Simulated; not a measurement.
A relaxation computed with an electronic-structure code, from input to last step.

```yaml
crystal:
  lattice:
    - [4.9053334561, 0.0, 0.0]
    - [-2.4526667281, 4.248143387, 0.0]
    - [0.0, 0.0, 3.11838239]
  atoms:
    - { symbol: Al, position: [0.0, 0.0, 0.0] }
    - { symbol: Hg, position: [0.3333333333, 0.6666666667, 0.5] }
    - { symbol: Hg, position: [0.6666666667, 0.3333333333, 0.5] }
basis:
  ecutwfc: 420
kpoints:
  mp_grid: { grid: [12, 12, 14] }
hamiltonian:
  xc: pbesol
scf:
  occupations: { method: gaussian, width: 0.1 }
output:
  forces: true
  stress: true
  eigenvalues: true
relax:
  adjacent_minimum: "off"
  f_tol: 0.01
  max_steps: 60
  cell: { stress_tol: 0.1 }
```

```bash
dft run input.yaml --threads 1 --pin off --max-ram 2560MiB --backend cpu --events-out ev --progress --plain --runs-dir out
```

The calculation used an electronic-structure code, DFT PBEsol, scalar-relativistic, plane waves, PAW.

Of 6 frames 5 are shown, positions in Å and forces in eV/Å; the SCF threshold varies from step to step. Steps run on the plane waves of an earlier cell, with a Pulay correction in the pressure. The basis is chosen afresh for the last frame, the zero of the energies, and at times for earlier ones too; energy and pressure can step there, also at an unchanged geometry. Where two frames share a geometry here, they differ by under 2 meV/atom and 0.3 GPa.

```xyz
3
Lattice="4.9053 0.0000 0.0000 -2.4527 4.2481 0.0000 0.0000 0.0000 3.1184" Properties=species:S:1:pos:R:3:forces:R:3 pbc="T T T" step=1 free_energy_over_end_meV_per_atom=14.93 pressure_GPa=0.40
Al    0.0000    0.0000    0.0000    0.0000    0.0000    0.0000
Hg    0.0000    2.8321    1.5592    0.0000    0.0000    0.0000
Hg    2.4527    1.4160    1.5592    0.0000    0.0000    0.0000
3
Lattice="4.9779 0.0000 0.0000 -2.4890 4.3110 0.0000 0.0000 0.0000 3.0352" Properties=species:S:1:pos:R:3:forces:R:3 pbc="T T T" step=2 free_energy_over_end_meV_per_atom=4.19 pressure_GPa=-0.11
Al    0.0000    0.0000    0.0000    0.0000    0.0000    0.0000
Hg    0.0000    2.8740    1.5176    0.0000    0.0000    0.0000
Hg    2.4890    1.4370    1.5176    0.0000    0.0000    0.0000
3
Lattice="5.0489 0.0000 0.0000 -2.5244 4.3724 0.0000 0.0000 0.0000 2.8844" Properties=species:S:1:pos:R:3:forces:R:3 pbc="T T T" step=3 free_energy_over_end_meV_per_atom=1.96 pressure_GPa=1.35
Al    0.0000    0.0000    0.0000    0.0000    0.0000    0.0000
Hg    0.0000    2.9150    1.4422    0.0000    0.0000    0.0000
Hg    2.5244    1.4575    1.4422    0.0000    0.0000    0.0000
3
Lattice="5.0741 0.0000 0.0000 -2.5371 4.3943 0.0000 0.0000 0.0000 2.9293" Properties=species:S:1:pos:R:3:forces:R:3 pbc="T T T" step=4 free_energy_over_end_meV_per_atom=0.23 pressure_GPa=-0.22
Al    0.0000    0.0000    0.0000    0.0000    0.0000    0.0000
Hg    0.0000    2.9295    1.4646    0.0000    0.0000    0.0000
Hg    2.5371    1.4648    1.4646    0.0000    0.0000    0.0000
3
Lattice="5.0822 0.0000 0.0000 -2.5411 4.4013 0.0000 0.0000 0.0000 2.9107" Properties=species:S:1:pos:R:3:forces:R:3 pbc="T T T" step=6 free_energy_over_end_meV_per_atom=0.00 pressure_GPa=-0.01
Al    0.0000    0.0000    0.0000    0.0000    0.0000    0.0000
Hg    0.0000    2.9342    1.4554    0.0000    0.0000    0.0000
Hg    2.5411    1.4671    1.4554    0.0000    0.0000    0.0000
```

The run took 85 s on 1 thread of Arm Neoverse V1, with other jobs on the host, peak memory 0.47 GiB.

Spin–orbit coupling is left out, which can shift energies with elements as heavy as these.